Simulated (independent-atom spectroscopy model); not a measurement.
Data sheet for BaPrMn₂O₆ from an independent-atom model

Density 6.5 g/cm³ (from a DFT-relaxed cell); formula mass 484 g/mol; mass fractions Ba 28.4 %, Pr 29.1 %, Mn 22.7 %, O 19.8 %.

**Neutron scattering length density.** Computed from tabulated neutron scattering lengths and cross sections; absorption goes as the wavelength, and magnetic scattering is left out.

Wavelength 2.36 Å.

* Scattering length density: 2.99 × 10⁻⁶ Å⁻²
* Critical q: 0.0123 Å⁻¹
* Absorption coefficient: 0.416 cm⁻¹
* Incoherent coefficient: 0.00780 cm⁻¹
* N × coherent cross section (no crystal structure): 0.281 cm⁻¹
* 1/e length, absorption and incoherent: 23.6 mm
* X-ray scattering length density at Cu Kα (rₑNΣf₁, Henke): 47.6 × 10⁻⁶ Å⁻²

**Ion backscattering.** Calculated for a thin film: kinematic factor at the mean atomic weight, Rutherford cross section in the laboratory frame with L'Ecuyer screening, area = atoms × cross section. Energy loss, isotope splitting and nuclear resonances are left out, resolution is ideal, and atoms about as light as the ion give no peak.

Conditions: 2 MeV ⁴He ions, scattering angle 170°.

| energy (keV) | assignment | relative intensity | kinematic factor | cross section (b/sr) |
| --- | --- | --- | --- | --- |
| 725 | O | 9.8 | 0.3625 | 0.0741 |
| 1497 | Mn | 35.9 | 0.7485 | 0.811 |
| 1781 | Ba | 90.2 | 0.8907 | 4.08 |
| 1787 | Pr | 100.0 | 0.8933 | 4.52 |
